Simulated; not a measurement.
AgI (wurtzite, space group No. 186) at seven volumes, DFT-HSE06 with PAW potentials, the relaxed cell scaled uniformly, with c/a and fractional coordinates the same at each. One pressure is withheld.

```csv
V (Å³/atom),P (GPa),gap on the k-mesh (eV)
33.003,3.13,2.52
34.091,1.88,2.52
35.179,?,2.53
36.267,0.00,2.53
37.355,-0.71,2.54
38.443,-1.29,2.54
39.532,-1.77,2.55
```

Problem. Fit the shown pressures and predict the withheld one.

Solution. P = (3/2)B₀(x^(7/2) − x^(5/2))[1 + (3/4)(B′ − 4)(x − 1)] with x = (V₀/V)^(2/3). Least squares on the six rows gives V₀ = 36.263 Å³/atom, B₀ = 25.8 GPa, B′ = 5.34. At V = 35.179, x = 1.0204 and P = 0.85 GPa. The run itself gave 0.85 GPa.

Space group P6_3mc (wurtzite). The cell was relaxed with HSE06 under the symmetry of its start. The run is not spin-polarised. Spin–orbit coupling is left out wherever it is not named.

Potentials: the earlier of the program's two PAW sets. The files were generated under PBE; for other functionals the program regenerates the frozen cores, and for LDA and PBEsol the local potential too.
